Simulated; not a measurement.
**Is this BiTe₄ stable against decomposition?**

The calculation used DFT PBE, scalar-relativistic, plane waves, PAW. Settings: cutoff 420 eV, Γ-centred meshes spaced at most about 0.3 Å⁻¹, and about 0.25 Å⁻¹ or finer for metals (2π included), Gaussian smearing. No spin polarisation.

The zero of energy is the elements' standard structures at the same level; no fitted shifts are applied.

These are static total energies at zero pressure. No dispersion correction is applied, so the spacing and binding between layers, chains or molecules are poorly described (Bi2Te3 R-3m). Spin–orbit coupling, which can matter for Bi and Te, is left out. In BiTe4 I4/mmm an odd number of electrons in the primitive cell allows no gap without spin; a larger cell or a magnetic state could open one. The reference form of Te is held partly by dispersion forces, which this level lacks.

The competitors are the elements and 6 reference phases of this chemical system (from databases or known types: Bi2Te, Bi2Te3, Bi4Te3, Bi8Te9, BiTe, BiTe3), relaxed at the same level; other known phases may be missing.

The candidate was reached from: PbF4 type (I4/mmm).

```cif
data_structure
_symmetry_space_group_name_H-M 'I4/mmm'
_symmetry_Int_Tables_number 139
_cell_length_a 6.1349
_cell_length_b 6.1349
_cell_length_c 9.3883
_cell_angle_alpha 90.000
_cell_angle_beta 90.000
_cell_angle_gamma 90.000
_cell_volume 353.35
loop_
_atom_site_label
_atom_site_type_symbol
_atom_site_symmetry_multiplicity
_atom_site_Wyckoff_symbol
_atom_site_fract_x
_atom_site_fract_y
_atom_site_fract_z
_atom_site_occupancy
Bi1 Bi 2 a 0.00000 0.00000 0.00000 1
Te1 Te 4 e 0.00000 0.00000 0.34267 1
Te2 Te 4 c 0.00000 0.50000 0.00000 1
```

The lowest competing mixture at this composition:

```tsv
phase	space group	source	share of atoms	ΔE_f (eV/atom)
Te	-	element	0.5000	0.000
Bi2Te3	R-3m (No. 166)	COD	0.5000	-0.241
```

Question: What are the hull's energy here, the candidate's formation energy and its margin?

Answer: The hull lies at -0.120 eV/atom, the weighted sum of the last column. The candidate has 0.202 eV/atom, which is 0.32 eV/atom above it. The candidate matches no cell in the subsets of the Crystallography Open Database and the Materials Project at hand. The margin is far too high for a likely synthesis. It holds Te–Te pairs (shortest 2.95 Å).
